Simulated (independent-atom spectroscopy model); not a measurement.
Eu₂Sn: calculated X-ray and electron spectroscopy data

Density 7.1 g/cm³ (from a DFT-relaxed cell); formula mass 423 g/mol; mass fractions Eu 71.9 %, Sn 28.1 %.

**Photoelectron survey.** Simulated without chemical shifts from Dirac-Slater cross sections, dipole angular factors and TPP-2M paths; analyser transmission is flat. The TPP-2M gap parameter is set to 0, which shortens the paths if the solid is an insulator. Listed are full shells bound by more than 14 eV, with kinetic energy above 150 eV and area above 1 % of the strongest (a doublet is listed only if both partners pass the cuts on binding and kinetic energy, and then whole if its stronger partner passes 1 %); Auger lines and the 2s levels of N, O and F are left out, and shallow levels are bands in real solids.

Conditions: photon energy 1253.6 eV, 45° between source and analyser.

Peaks as binding energy (eV) (assignment, relative intensity): 22.0 (Eu 5p, 11.5), 23.9 (Sn 4d5/2, 14.6), 24.9 (Sn 4d3/2, 10.1), 32.0 (Eu 5s, 3.8), 83.6 (Sn 4p, 19.6), 127.7 (Eu 4d5/2, 91.7), 133.0 (Eu 4d3/2, 63.2), 137.1 (Sn 4s, 5.3), 257.0 (Eu 4p3/2, 47.8), 284.0 (Eu 4p1/2, 21.1), 360.0 (Eu 4s, 16.3), 484.9 (Sn 3d5/2, 100.0), 493.2 (Sn 3d3/2, 68.3), 714.6 (Sn 3p3/2, 39.8), 756.5 (Sn 3p1/2, 18.0), 884.7 (Sn 3s, 9.8).

**X-ray fluorescence.** Simulated primary fluorescence of a thick homogeneous sample (Sherman equation, xraylib cascade cross sections); no secondary enhancement or detector response. Only a fixed set of main lines is modelled (Kα, Kβ; from Sc Lℓ, Lη, Lα, Lβ1-4,6,15, Lγ1-3; from Gd Mα and Mβ, which are rough), and Siegbahn partners within 80 eV are merged at their weighted mean. Lines under 1 keV or 0.3 % are left out.

Conditions: 22.163 keV photons, incidence 90°, take-off 30° from the surface.

| energy (keV) | assignment | relative intensity | depth (μm) |
| --- | --- | --- | --- |
| 3.443 | Sn Lα1,2 | 4.2 | 0.90 |
| 3.663 | Sn Lβ1 | 2.2 | 1.0 |
| 3.734 | Sn Lβ3,4 | 2.3 | 1.1 |
| 3.905 | Sn Lβ2,15 | 0.67 | 1.2 |
| 4.376 | Sn Lγ2,3 | 0.45 | 1.1 |
| 5.177 | Eu Lℓ | 3.0 | 1.5 |
| 5.817 | Eu Lη | 1.7 | 2.0 |
| 5.843 | Eu Lα1,2 | 100.0 | 2.0 |
| 6.438 | Eu Lβ4 | 16.4 | 2.6 |
| 6.457 | Eu Lβ1 | 79.5 | 2.6 |
| 6.571 | Eu Lβ3 | 24.9 | 2.7 |
| 6.617 | Eu Lβ6 | 1.3 | 2.8 |
| 6.844 | Eu Lβ2,15 | 24.6 | 3.0 |
| 7.484 | Eu Lγ1 | 10.7 | 2.0 |
| 7.784 | Eu Lγ2,3 | 6.6 | 1.8 |

The depth is the 1/e sampling depth of each line in this geometry.
